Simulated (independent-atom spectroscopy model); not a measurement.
**Ion backscattering of SrMnGe**

Material: SrMnGe, density 4.908 g/cm³ (from a cell in the Crystallography Open Database). Simulated ion backscattering from a thin film (Rutherford cross sections with L'Ecuyer screening, mean atomic weights, no energy loss or resonances); ideal resolution, and atoms about as light as the ion give no peak.

Input settings:

```yaml
task: "rbs"
elements: ["Sr", "Mn", "Ge"]
counts: [1, 1, 1]
density: 4.908   # g/cm^3
ion: "He"
ion_energy: 1.0   # MeV
scattering_angle: 160   # deg
```

Conditions: 1 MeV ⁴He ions, scattering angle 160°.

```csv
energy (keV),assignment,relative intensity,kinematic factor,cross section (b/sr)
753,Mn,43.3,0.7534,3.38
807,Ge,71.0,0.8073,5.55
837,Sr,100.0,0.8375,7.82
```

Question: How do the shares of the listed intensity compare with the atomic fractions?

Answer: Sr: 46.7 % of the intensity, 33.3 % of the atoms; Ge: 33.1 % of the intensity, 33.3 % of the atoms; Mn: 20.2 % of the intensity, 33.3 % of the atoms. The Rutherford cross section grows roughly as Z².
